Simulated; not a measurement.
TaTe (CsCl type) was relaxed and computed twice (plane waves, PAW), once with PBEsol and once with r²SCAN.

```csv
,run 1,run 2
cell,"a = b = c = 3.3774 Å, α = β = γ = 90.00°","a = b = c = 3.4046 Å, α = β = γ = 90.00°"
ΔH_f (eV/atom),0.10,0.22
B₀ by P(V) fit (GPa),161,153
K_Hill (GPa),161,154
G_Hill (GPa),95.2,93.7
Θ_D (K),330,328
```

Which run used which functional?

Run 1 is PBEsol, run 2 is r²SCAN.

Typed or built starts, not in the databases checked: TaTe, CsCl type. All cells were relaxed under the symmetry of their starts (and spin orders); stability against distortions was not tested throughout. Named crystals with no word on spin ran without spin polarisation. Spin–orbit coupling is left out wherever it is not named.

Potentials: the earlier of the program's two PAW sets. The files were generated under PBE; for other functionals the program regenerates the frozen cores, and for LDA and PBEsol the local potential too.

The program is a plane-wave DFT code.

Formation energies count from the lowest solids of the elements computed at the same level, not from gases.
